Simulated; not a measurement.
An input:

Input:
```yaml
crystal:
  lattice:
    - [3.2998752184, -7.2659163143, 0.0]
    - [3.2998752184, 7.2659163143, 0.0]
    - [0.0, 0.0, 6.0418751274]
  atoms:
    - { symbol: Rb, position: [0.7883219709, 0.2116780291, 0.75] }
    - { symbol: Rb, position: [0.2116780291, 0.7883219709, 0.25] }
    - { symbol: Rb, position: [0.4199055609, 0.5800944391, 0.75] }
    - { symbol: Rb, position: [0.5800944391, 0.4199055609, 0.25] }
    - { symbol: P, position: [0.9415975237, 0.7301017397, 0.75] }
    - { symbol: P, position: [0.0584024763, 0.2698982603, 0.25] }
    - { symbol: P, position: [0.7301017397, 0.9415975237, 0.25] }
    - { symbol: P, position: [0.2698982603, 0.0584024763, 0.75] }
    - { symbol: Pd, position: [0.0, 0.0, 0.5] }
    - { symbol: Pd, position: [0.0, 0.0, 0.0] }
kpoints:
  mp_grid: { grid: [5, 5, 5] }
hamiltonian:
  xc: r2scan
  pseudopotentials: { kind: paw }
scf:
  occupations: { method: gaussian, width: 0.01 }
relax:
  f_tol: 0.01
  max_steps: 60
  cell: { stress_tol: 0.008 }
output: { eigenvalues: true }
```

Task: How many symmetry operations and irreducible k-points will the run report?

Result: 8 operations, 27 of 125 k-points.

Task: With a cutoff of 500 eV, how many plane waves at Γ?

Result: 7321.

It took about 3 core-minutes (a rough figure) on shared server cores.

Space group Cmcm. The first step of the workflow began from a Materials Project structure, measured or hypothetical; the Crystallography Open Database copy checked does not list it. Its standing as an ambient phase is unchecked. Symmetry was held in the r²SCAN relaxation; its stability against distortions is not shown here. No spin polarisation was allowed.

Potentials: the later of the program's two PAW sets.

The program is a plane-wave DFT code.
